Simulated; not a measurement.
**ThI₃ (BiF3-type structure)**

Method: PBEsol, scalar-relativistic; no spin polarisation; PAW, 420 eV, 8×8×8 k-mesh, Gaussian smearing of 0.05 eV. The datasets are the program's generated set soft_2.

```
Th I
1.0
     0.00000    3.91179    3.91179
     3.91179    0.00000    3.91179
     3.91179    3.91179    0.00000
Th I
1 3
Cartesian
  0.0000 0.0000 0.0000
  3.9118 3.9118 3.9118
  1.9559 1.9559 1.9559
  5.8677 5.8677 5.8677
```

This is a trial structure; measured cells of the compound in the Crystallography Open Database are in space group Cccm.

The cell is relaxed to zero pressure at this level.

```json
{"Space group": "Fm-3m (No. 225)", "Volume": "29.93 Å³/atom", "Band gap": "zero (metallic)", "f electrons (orthogonalised atomic orbitals)": "Th 0.67", "Formation energy from the elements (0 K, uncorrected)": "-0.67 eV/atom", "Bulk modulus (Birch–Murnaghan)": "55 GPa", "Pressure derivative B0′": "4.5"}
```

Fill in the density of states at the Fermi level (PBEsol).

about 0.7 states/(eV·atom).

The calculation's cell holds 63 valence electrons, an odd number. Without magnetic order each band takes two, so one stays part-filled and the crystal must be a metal. (Only strong correlation, outside this picture, could make a Mott insulator of it.)

These numbers lack spin–orbit coupling. Spin polarisation wasn't tried.

Run times: 5 of the runs behind this (PBEsol single point; inputs of 4 atoms) needed 1.8 to 8.6 s of wall time each (median 1.9 s), on 4 threads (processor not recorded). The program was a development build.
